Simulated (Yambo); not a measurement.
Data:

```
Cs3AlF6
1.0
    0.00000     4.62505     4.62505
    4.62505     0.00000     4.62505
    4.62505     4.62505     0.00000
F Al Cs
6 1 3
Direct
  0.80346   0.19654   0.19654
  0.19654   0.80346   0.80346
  0.19654   0.80346   0.19654
  0.80346   0.19654   0.80346
  0.19654   0.19654   0.80346
  0.80346   0.80346   0.19654
  0.00000   0.00000   0.00000
  0.75000   0.75000   0.75000
  0.25000   0.25000   0.25000
  0.50000   0.50000   0.50000
```

Workflow: norm-conserving LDA (Quantum ESPRESSO, 84 Ry, scalar-relativistic), then G0W0 in Yambo (2×2×2 Γ-centred k mesh, 285 bands and a 7 Ry block in the screening, 285 bands in G with the Bruneval-Gonze terminator, plasmon pole fitted at 27.2 eV).

**Question.** Give the LDA and G0W0 gaps between the band edges found on this mesh, and say where the edges lie.

**Answer.** Edges: Γ → Γ. LDA: 6.24 eV; G0W0: 9.99 eV. Nearest settings tried, and what they do to the gap: 221 bands in W, 221 bands in G: +29 meV; 6 Ry block (339 vectors against 459): +21 meV; 1×1×1 mesh: -55 meV. So the settings aren't converged at that level. The k mesh is coarse. 

Geometry of the Materials Project entry, not relaxed at this level.
